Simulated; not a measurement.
AlN, in the lowest among the structures calculated here: P6₃mc (No. 186), hP4, wurtzite type; a = b = 3.114 Å, c = 4.984 Å, α = β = 90.00°, γ = 120.00°; Al 2b (0.667, 0.333, 0.004); N 2b (0.333, 0.667, 0.122). The numbers are results of PBEsol (plane waves to 420 eV, PAW, scalar-relativistic), not measurements. Element references, the lowest calculated here: Al (Fm-3m), N (Pa-3); gases are represented by their molecular solids.

### Question
What is the computed formation energy of this P6₃mc form of AlN from the elements (PBEsol)?

### Answer
-1.46 eV/atom.

Static energies, no anion corrections, no zero-point energy. Values are rounded to 0.01 eV/atom. The compounds carry no spin polarisation.
